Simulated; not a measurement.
A structure of CdS relaxed with PBEsol (plane waves to 420 eV, PAW, scalar-relativistic); single points at other levels follow on the same geometry (PAW; HSE06 at 420 eV on a 8×8×8 k-mesh; no spin-orbit coupling). Space group Fm-3m (No. 225).

Space group Fm-3m (No. 225); a = 5.3978 Å, b = 5.3978 Å, c = 5.3978 Å, α = 90.00°, β = 90.00°, γ = 90.00°

```json
[
 {"atom": "S", "site": "4a", "symmetry": "m-3m", "x": "0.0000", "y": "0.0000", "z": "0.0000"},
 {"atom": "Cd", "site": "4b", "symmetry": "m-3m", "x": "0.5000", "y": "0.5000", "z": "0.5000"}
]
```
(The calculation used a cell of 2 atoms; values per cell refer to that cell.)

```csv
level,gap (eV),kind,conduction minimum
PBEsol,0.13,indirect,X
HSE06,1.24,–,X
```

HSE06 gaps come from a coarse mesh plus a few chosen points, so they may be too large. No spin polarisation in the result.

The run could not lose the symmetry of its start.

The relaxed structure has the type that CdS is known to take under pressure; here it was relaxed at zero pressure, from a generated start.
